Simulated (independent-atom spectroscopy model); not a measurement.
**Photoelectron survey of ErH₂**

Material: ErH₂, density 8.363 g/cm³ (from a cell in the Crystallography Open Database). Simulated without chemical shifts from Dirac-Slater cross sections, dipole angular factors and TPP-2M paths; analyser transmission is flat. The TPP-2M gap parameter is set to 0, which shortens the paths if the solid is an insulator. At this photon energy non-dipole terms are ignored and TPP-2M is extrapolated. Listed are full shells bound by more than 14 eV, with kinetic energy above 150 eV and area above 1 % of the strongest (a doublet is listed only if both partners pass the cuts on binding and kinetic energy, and then whole if its stronger partner passes 1 %); Auger lines and the 2s levels of N, O and F are left out, and shallow levels are bands in real solids.

Input settings:

```yaml
task: "xps"
elements: ["Er", "H"]
counts: [1, 2]
density: 8.363   # g/cm^3
photon_energy: 5414.7   # eV
source_analyser_angle: 90   # deg
valence_electrons: 11
tpp_gap_parameter: 0.0   # eV
```

Conditions: photon energy 5414.7 eV, 90° between source and analyser.

| binding energy (eV) | assignment | relative intensity |
| --- | --- | --- |
| 24.7 | Er 5p3/2 | 3.8 |
| 31.4 | Er 5p1/2 | 2.2 |
| 50.6 | Er 5s | 2.6 |
| 167.6 | Er 4d | 33.0 |
| 320.2 | Er 4p3/2 | 29.0 |
| 366.2 | Er 4p1/2 | 15.8 |
| 449.8 | Er 4s | 14.7 |
| 1409.0 | Er 3d5/2 | 86.7 |
| 1453.0 | Er 3d3/2 | 63.9 |
| 1812.0 | Er 3p3/2 | 100.0 |
| 2006.0 | Er 3p1/2 | 50.7 |
| 2206.0 | Er 3s | 39.2 |

No peak is listed for H: its lines are not excited, lie outside the range or fall under the cut.
